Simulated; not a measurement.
An input:

Input:
```yaml
crystal:
  lattice:
    - [1.9453992899, -7.0839343903, 0.0]
    - [1.9453992899, 7.0839343903, 0.0]
    - [0.0, 0.0, 3.6888427752]
  atoms:
    - { symbol: Y, position: [0.3627981588, 0.6372018412, 0.5] }
    - { symbol: Y, position: [0.6372018412, 0.3627981588, 0.5] }
    - { symbol: In, position: [0.0, 0.0, 0.0] }
    - { symbol: Ni, position: [0.7994828443, 0.2005171557, 0.0] }
    - { symbol: Ni, position: [0.2005171557, 0.7994828443, 0.0] }
kpoints:
  mp_grid: { grid: [11, 11, 11] }
hamiltonian:
  xc: r2scan
  pseudopotentials: { kind: paw }
scf:
  occupations: { method: gaussian, width: 0.1 }
relax:
  f_tol: 0.01
  max_steps: 60
  cell: { stress_tol: 0.008 }
output: { eigenvalues: true }
```

Q: How many symmetry operations and irreducible k-points will the run report?

A: 8 operations, 216 of 1331 k-points.

Q: With a cutoff of 500 eV, how many plane waves at Γ?

A: 2555.

It took about 17 core-minutes (a rough figure) on shared server cores.

Space group Cmmm. The workflow started from a Materials Project entry (that database holds measured and hypothetical structures alike); the Crystallography Open Database copy checked does not list it. Whether it is the stable phase at ambient conditions was not checked. The r²SCAN relaxation kept the symmetry of its start; whether a distortion lowers the energy is not shown. The run is not spin-polarised.

Potentials: the later of the program's two PAW sets.

The program is a plane-wave DFT code.
